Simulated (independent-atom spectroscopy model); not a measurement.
Calculated: angle-resolved photoelectron peak ratio of a uniform film on a substrate, with effective attenuation lengths from TPP-2M inelastic mean free paths (nominal band gaps) corrected for elastic scattering by the single-scattering albedo, Dirac-Hartree-Slater cross sections, magic-angle geometry in the dipole approximation. Angles are from the surface normal. Film C (1.95 g/cm³) on GaAs (5.32 g/cm³), photon energy 1486.7 eV, peaks C 1s (film) and Ga 2p3/2 (substrate).

Attenuation lengths: 2.90 nm for the film peak in the film, 1.10 nm for the substrate peak in the film and 0.826 nm in the substrate.

Problem. The model is R = R∞·[1 − exp(−d/(L_f cos θ))]/exp(−d/(L_s cos θ)), with L_f and L_s the lengths of the film and substrate peaks in the film, and R∞ = 0.7206 the ratio of the two bulk signals. How thick is the film?

```tsv
emission angle (°)	film/substrate ratio
0	0.113
10	0.115
20	0.122
30	0.135
40	0.159
45	0.177
50	0.202
55	0.238
```

Solution. d = 0.35 nm. At normal emission 1 − exp(−d/L_f) = 0.114 and exp(−d/L_s) = 0.728, which gives R ≈ 0.113.
